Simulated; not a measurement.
Li (bcc (W type), Im-3m) at seven volumes, DFT-r²SCAN with PAW potentials, the cubic cell held fixed and the atoms relaxed at each. One row is withheld.

```json
[
 {"V (Å³/atom)": "19.111", "P (GPa)": "1.44"},
 {"V (Å³/atom)": "19.741", "P (GPa)": "0.90"},
 {"V (Å³/atom)": "20.371", "P (GPa)": "?"},
 {"V (Å³/atom)": "21.001", "P (GPa)": "0.00"},
 {"V (Å³/atom)": "21.631", "P (GPa)": "-0.37"},
 {"V (Å³/atom)": "22.261", "P (GPa)": "-0.69"},
 {"V (Å³/atom)": "22.891", "P (GPa)": "-0.98"}
]
```

### Question
Fit the shown pressures and predict the withheld one.

### Answer
Third-order Birch–Murnaghan: P = (3/2)B₀(x^(7/2) − x^(5/2))[1 + (3/4)(B′ − 4)(x − 1)] with x = (V₀/V)^(2/3). Least squares on the six rows gives V₀ = 21.003 Å³/atom, B₀ = 13.11 GPa, B′ = 3.27. At V = 20.371, x = 1.0206 and P = 0.42 GPa. The run itself gave 0.42 GPa.

The r²SCAN relaxation kept the symmetry of its start.

Potentials: the earlier of the program's two PAW sets. The files were generated under PBE; for other functionals the program regenerates the frozen cores, and for LDA and PBEsol the local potential too.
